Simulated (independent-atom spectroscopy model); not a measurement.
X-ray reflectivity of ZnSe / InP

Calculated: specular X-ray reflectivity by Parratt recursion with Névot-Croce roughness and Henke factors; no beam divergence or background; θ is the grazing angle of incidence, not 2θ. Photon energy 17479.3 eV; layers from the top.

| layer | density (g/cm³) | thickness (nm) | roughness of its top (nm) |
| --- | --- | --- | --- |
| ZnSe | 5.2 | 46.3 | 0.94 |
| InP | 4.81 | substrate | 0.2 |

(θ (°), log₁₀ R): (0.060, -0.02), (0.070, -0.03), (0.080, -0.04), (0.090, -0.04), (0.100, -0.05), (0.110, -0.06), (0.120, -0.08), (0.130, -0.11), (0.140, -0.20), (0.150, -0.59), (0.160, -0.82), (0.170, -1.16), (0.180, -1.22), (0.190, -1.46), (0.200, -1.65), (0.210, -1.66), (0.220, -1.85), (0.230, -2.05), (0.240, -2.04), (0.250, -2.12), (0.260, -2.36), (0.270, -2.43), (0.280, -2.40), (0.290, -2.53), (0.300, -2.76), (0.310, -2.77), (0.320, -2.74), (0.330, -2.89), (0.340, -3.12), (0.350, -3.09), (0.360, -3.05), (0.370, -3.21), (0.380, -3.45), (0.390, -3.42), (0.400, -3.35), (0.410, -3.49), (0.420, -3.77), (0.430, -3.75), (0.440, -3.63), (0.450, -3.75), (0.460, -4.07), (0.470, -4.10), (0.480, -3.93), (0.490, -4.00), (0.500, -4.33), (0.510, -4.47), (0.520, -4.23), (0.530, -4.24), (0.540, -4.56), (0.550, -4.86), (0.560, -4.56), (0.570, -4.48), (0.580, -4.75), (0.590, -5.25), (0.600, -4.94), (0.610, -4.73), (0.620, -4.92), (0.630, -5.55), (0.640, -5.39), (0.650, -5.01)

The reflectivity stays below one half from 0.15° on. Away from its ends the grid shows 10 minima deeper than 0.02 in log₁₀ R, and log₁₀ R is -5.0 at 0.65°.
